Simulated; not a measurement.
A starting guess for NbNF₂:

```
CELL_PARAMETERS angstrom
      3.94000     0.00000     0.00000
      0.00000     3.94000     0.00000
      0.00000     0.00000     3.74000
ATOMIC_POSITIONS crystal
  Nb 0.00000 0.00000 0.00000
  N  0.00000 0.00000 0.50000
  F  0.50000 0.00000 0.00000
  F  0.00000 0.50000 0.00000
```

Spin-polarised; directions of the starting spins, atom by atom: ↑ 0 0 0.

Question: What pressure does the unnamed program at the PBEsol level (PAW) find here?

Answer: 16.6 GPa.

Question: Cell and atoms are relaxed under the start's symmetry. What changes?

Answer: The volume grows by 10.2 % and the energy changes by -70 meV/atom; space group P4/mmm. Structure at the end of this first relaxation, on a coarse k-mesh:
```
CELL_PARAMETERS angstrom
      4.07848     0.00000     0.00000
      0.00000     4.07848     0.00000
      0.00000     0.00000     3.84752
ATOMIC_POSITIONS crystal
  Nb 0.00000 0.00000 0.00000
  N  0.00000 0.00000 0.50000
  F  0.50000 0.00000 0.00000
  F  0.00000 0.50000 0.00000
```

The start of the workflow was typed in or built on a structure type; neither database checked (COD, Materials Project) lists it. Its standing as an ambient phase is unchecked. The cell was relaxed with PBEsol under the symmetry of its start; its stability against distortions is not shown here. The relaxation began spin-polarised and ended with a small moment of 0.26 μB per cell; other magnetic states were not compared here. The moment is shared between Nb (0.10 μB) and N (0.16 μB). The cell computed holds one Nb atom, so no antiferromagnetic order between Nb atoms was within reach.

Potentials: the later of the program's two PAW sets.
